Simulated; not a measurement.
CdS:
```cif
data_Cd2S2
_chemical_formula_sum 'Cd2 S2'
_space_group_name_H-M_alt 'P63mc'
_space_group_IT_number 186
_space_group_name_Hall 'P 6c -2c'
_cell_length_a 4.12437
_cell_length_b 4.12437
_cell_length_c 6.70978
_cell_angle_alpha 90.000
_cell_angle_beta 90.000
_cell_angle_gamma 120.000
loop_
_atom_site_label
_atom_site_type_symbol
_atom_site_symmetry_multiplicity
_atom_site_Wyckoff_symbol
_atom_site_fract_x
_atom_site_fract_y
_atom_site_fract_z
_atom_site_occupancy
Cd1 Cd 2 b 0.33333 0.66667 0.00021 1
S1 S 2 b 0.33333 0.66667 0.37679 1
```

Relaxed with PBEsol.

Q: Decompose the optical modes at the zone centre into irreducible representations, and say which are infrared and Raman allowed.

A: Point group 6mm: Γ_opt = A1 + 2B1 + E1 + 2E2. Infrared: A1, E1. Raman: A1, E1, E2.

Q: Assign frequencies (DFPT, DFT-PBEsol with PAW potentials; without the LO–TO term).

A: E2 42, B1 133, A1 229, E1 236, E2 249, B1 295 cm⁻¹.

Subscripts of B labels follow the axes of the standard setting.

Space group P6_3mc (wurtzite). Symmetry was held in the PBEsol relaxation.

Potentials: the earlier of the program's two PAW sets. The files were generated under PBE; for other functionals the program regenerates the frozen cores, and for LDA and PBEsol the local potential too.
